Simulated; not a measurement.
Consider the following.

AuBr:
```yaml
crystal:
  lattice:
    - [-3.41685, 3.41685, 4.41704]
    - [3.41685, -3.41685, 4.41704]
    - [3.41685, 3.41685, -4.41704]
  atoms:
    - { symbol: Au, position: [0.87500, 0.12500, 0.75000] }
    - { symbol: Au, position: [0.87500, 0.62500, 0.75000] }
    - { symbol: Au, position: [0.37500, 0.12500, 0.25000] }
    - { symbol: Au, position: [0.87500, 0.12500, 0.25000] }
    - { symbol: Br, position: [0.31430, 0.31430, 0.00000] }
    - { symbol: Br, position: [0.06430, 0.56430, 0.50000] }
    - { symbol: Br, position: [0.43570, 0.93570, 0.50000] }
    - { symbol: Br, position: [0.68570, 0.68570, 0.00000] }
```

This is the LDA-relaxed structure.

Question: All from the unnamed program at the LDA level (PAW), unless another level is named. Predict the electron effective mass.

Answer: 0.091, 0.15, 0.15 mₑ (principal values).

Question: Next, the hole effective mass?

Answer: 0.094, 2.2, 2.2 mₑ (principal values).

Question: Next, the formation energy from the elements (no fitted shifts)?

Answer: 0.027 eV/atom.

Question: And the band gap?

Answer: 1.20 eV (direct).

Space group I4_1/amd. The workflow started from an entry of the Crystallography Open Database (COD), which files this formula under 2 space groups. Whether it is the stable phase at ambient conditions was not checked. Symmetry was held in the LDA relaxation; whether a distortion lowers the energy is not shown. The references are the lowest solids computed at this level, not always the standard phases. Spin–orbit coupling is left out wherever it is not named.

Potentials: the later of the program's two PAW sets.
